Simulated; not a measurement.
**A Si vacancy next to Sb started on a Si site in diamond Si, 63 atoms, charge 0**

Method: DFT, PBEsol, PAW, plane waves.

Command:

```sh
dft run in.yaml --threads 4 --pin off --max-ram 42750MiB --runs-dir r --events-out ev --progress --plain --backend cuda --devices 0, --max-vram 37GiB
```

The input less its lattice and atoms (starting moments on atoms near the defect: 1 μB in all):

```yaml
crystal:
  symmetry: { detect: false }
kpoints:
  mp_grid: { grid: [1, 1, 1], shift: [0.25, 0.25, 0.25] }
hamiltonian:
  xc: pbesol
magnetization:
  spin_polarized: true
scf:
  occupations: { method: fermi_dirac, width: 0.01 }
relax:
  f_tol: 0.03
  max_steps: 80
  escape_saddle: false
  adjacent_minimum: "off"
output:
  forces: true
  eigenvalues: true
  populations: true
```

Start:

```
Si Sb
1.0
    10.86558    0.00000    0.00000
     0.00000   10.86558    0.00000
     0.00000    0.00000   10.86558
Si Sb
62 1
Direct
  0.00088 0.00370 0.00043
  0.00101 0.99800 0.50110
  0.99895 0.50017 0.00356
  0.00481 0.50377 0.49926
  0.49763 0.00156 0.00221
  0.50128 0.99996 0.50095
  0.49787 0.49910 0.00140
  0.12590 0.12056 0.12504
  0.12382 0.12615 0.61956
  0.12469 0.62734 0.12403
  0.12498 0.62567 0.62501
  0.62430 0.12491 0.12294
  0.62712 0.12406 0.62444
  0.62756 0.62445 0.11983
  0.24936 0.24797 0.99766
  0.25039 0.25069 0.49935
  0.25050 0.74835 0.00065
  0.25380 0.75110 0.50167
  0.74898 0.25284 0.99924
  0.74967 0.25146 0.49884
  0.75058 0.75265 0.00281
  0.75137 0.74640 0.50191
  0.37931 0.37050 0.12525
  0.37815 0.37616 0.62399
  0.37095 0.87374 0.12561
  0.37577 0.87527 0.62173
  0.87480 0.37534 0.12581
  0.87726 0.37211 0.62484
  0.87371 0.87313 0.12624
  0.87521 0.87979 0.62456
  0.24904 0.99964 0.25328
  0.25182 0.99921 0.74978
  0.25450 0.49773 0.24969
  0.24921 0.50166 0.75083
  0.74951 0.99951 0.25013
  0.74806 0.99902 0.75162
  0.74932 0.50214 0.25177
  0.75018 0.50043 0.74916
  0.37204 0.12361 0.37534
  0.37595 0.12422 0.87594
  0.37534 0.62439 0.37347
  0.37682 0.62582 0.87362
  0.87537 0.12703 0.37921
  0.87636 0.12627 0.87620
  0.87403 0.62526 0.37307
  0.87623 0.62671 0.87692
  0.00105 0.25171 0.25342
  0.00007 0.25072 0.75006
  0.00205 0.74803 0.25004
  0.00027 0.74901 0.75021
  0.50474 0.25283 0.25063
  0.50418 0.24864 0.75039
  0.49988 0.74950 0.24802
  0.49695 0.75147 0.75232
  0.12426 0.37298 0.37036
  0.12687 0.37529 0.87503
  0.12576 0.87718 0.37217
  0.12614 0.87609 0.87614
  0.62504 0.37673 0.37476
  0.62357 0.37337 0.87943
  0.62259 0.86962 0.37484
  0.62618 0.87341 0.87255
  0.62645 0.62323 0.62372
```

Steps:

```
 step  energy less the first (eV)  largest force component (eV/Å)
start                       0.000                           2.874
    1                      -1.336                           1.048
    2                      -1.680                           0.371
    3                      -1.704                           0.310
    4                      -1.794                           0.055
    5                      -1.797                           0.029
    6                      -1.798                           0.016
```

A structure on the way, about -1.70 eV from the start:

```xyz
63
Lattice="10.8656 0.0000 0.0000 0.0000 10.8656 0.0000 0.0000 0.0000 10.8656" Properties=species:S:1:pos:R:3 pbc="T T T"
Si    0.0232   10.8610    0.0020
Si    0.0119    0.0015    5.4650
Si   10.8627    5.4497   10.8542
Si   10.8435    5.4257    5.4377
Si    5.4728   10.8621    0.0046
Si    5.4297    0.0077    5.4411
Si    5.4556    5.4427   10.8545
Si    1.3854    1.3519    1.3714
Si    1.3991    1.3769    6.7952
Si    1.3643    6.7993    1.3659
Si    1.3553    6.7679    6.8088
Si    6.7874    1.3846    1.3871
Si    6.7664    1.4065    6.7871
Si    6.8207    6.7942    1.3638
Si    2.7322    2.7241    0.0021
Si    2.7687    2.7668    5.4747
Si    2.7405    8.1563    0.0304
Si    2.8190    8.0303    5.4615
Si    8.1515    2.7050    0.0058
Si    8.0530    2.8223    5.4119
Si    8.1654    8.1589   10.8601
Si    8.1336    8.1404    5.4204
Si    4.0757    4.1011    1.3483
Si    4.1526    4.2694    6.6320
Si    4.1261    9.4761    1.4096
Si    4.0976    9.4926    6.8107
Si    9.5140    4.0690    1.3592
Si    9.4974    4.0654    6.7980
Si    9.5280    9.5146    1.3695
Si    9.4911    9.4894    6.7879
Si    2.7619   10.8587    2.7503
Si    2.7402    0.0054    8.1529
Si    2.6979    5.4153    2.7280
Si    2.7465    5.4169    8.1399
Si    8.1618    0.0209    2.7158
Si    8.1447    0.0242    8.1246
Si    8.1377    5.4176    2.7434
Si    8.1539    5.4140    8.1466
Si    4.0972    1.3969    4.0946
Si    4.0993    1.3911    9.4905
Si    4.1740    6.5510    4.1455
Si    4.0771    6.8027    9.5161
Si    9.4830    1.3961    4.0918
Si    9.5161    1.3527    9.5046
Si    9.5118    6.8054    4.0745
Si    9.5032    6.7986    9.4846
Si    0.0072    2.7135    2.7260
Si    0.0104    2.7078    8.1427
Si    0.0280    8.1564    2.7369
Si    0.0119    8.1583    8.1478
Si    5.4381    2.7731    2.7339
Si    5.3937    2.8204    8.0757
Si    5.4754    8.0652    2.8222
Si    5.4486    8.1207    8.1420
Si    1.3560    4.0617    4.1085
Si    1.3629    4.0687    9.5068
Si    1.4205    9.4701    4.1139
Si    1.3860    9.5057    9.5106
Si    6.6009    4.2642    4.1285
Si    6.8034    4.0667    9.4960
Si    6.8164    9.5380    4.0899
Si    6.8074    9.5018    9.4822
Sb    6.4675    6.4197    6.4563
```

End:

```xyz
63
Lattice="10.8656 0.0000 0.0000 0.0000 10.8656 0.0000 0.0000 0.0000 10.8656" Properties=species:S:1:pos:R:3 pbc="T T T"
Si    0.0109    0.0060    0.0063
Si    0.0093   10.8642    5.4514
Si   10.8653    5.4418    0.0011
Si    0.0093    5.4373    5.4320
Si    5.4530   10.8608    0.0066
Si    5.4406    0.0056    5.4340
Si    5.4375    5.4356    0.0027
Si    1.3707    1.3545    1.3721
Si    1.3821    1.3751    6.7818
Si    1.3703    6.7899    1.3653
Si    1.3654    6.7908    6.8054
Si    6.7898    1.3713    1.3752
Si    6.7914    1.3815    6.7904
Si    6.8145    6.7989    1.3458
Si    2.7255    2.7131    0.0030
Si    2.7600    2.7605    5.4648
Si    2.7237    8.1521    0.0151
Si    2.7885    8.0790    5.4494
Si    8.1541    2.7133    0.0124
Si    8.0955    2.7870    5.4299
Si    8.1634    8.1647   10.8593
Si    8.1606    8.1491    5.4328
Si    4.0863    4.0695    1.3601
Si    4.1499    4.2010    6.7062
Si    4.0844    9.4935    1.3860
Si    4.0895    9.5060    6.7951
Si    9.5123    4.0719    1.3694
Si    9.5151    4.0770    6.7915
Si    9.5185    9.5148    1.3666
Si    9.5056    9.5083    6.7954
Si    2.7444    0.0051    2.7432
Si    2.7236    0.0048    8.1440
Si    2.7311    5.4232    2.7212
Si    2.7370    5.4291    8.1451
Si    8.1512    0.0075    2.7219
Si    8.1521    0.0130    8.1437
Si    8.1403    5.4404    2.7331
Si    8.1727    5.4180    8.1712
Si    4.0933    1.3894    4.0918
Si    4.0821    1.3689    9.4979
Si    4.1602    6.6408    4.1189
Si    4.0764    6.7997    9.5149
Si    9.4934    1.3819    4.0822
Si    9.5133    1.3636    9.5078
Si    9.5183    6.8025    4.0747
Si    9.5159    6.8047    9.5058
Si    0.0089    2.7203    2.7312
Si    0.0131    2.7133    8.1462
Si    0.0200    8.1508    2.7209
Si    0.0068    8.1601    8.1499
Si    5.4585    2.7532    2.7439
Si    5.4303    2.7649    8.1167
Si    5.4604    8.0959    2.7618
Si    5.4324    8.1529    8.1623
Si    1.3755    4.0735    4.0874
Si    1.3654    4.0709    9.5115
Si    1.3950    9.4872    4.0833
Si    1.3700    9.5130    9.5110
Si    6.6779    4.2167    4.1238
Si    6.7986    4.0724    9.5140
Si    6.8042    9.5070    4.0838
Si    6.8029    9.5117    9.4995
Sb    6.4314    6.3969    6.4412
```

Self-consistency was reached.

Time: 11 s of wall time on one NVIDIA H100 with 4 processor threads, on a host shared with other runs; peak host memory 1.5 GiB.

Q: How much energy did the relaxation gain, and which atom moved most?

A: 1.80 eV in 6 steps, from a start with small random displacements; atom 63 (Sb) moved 0.63 Å, the median atom 0.04 Å (drift of the whole cell removed).
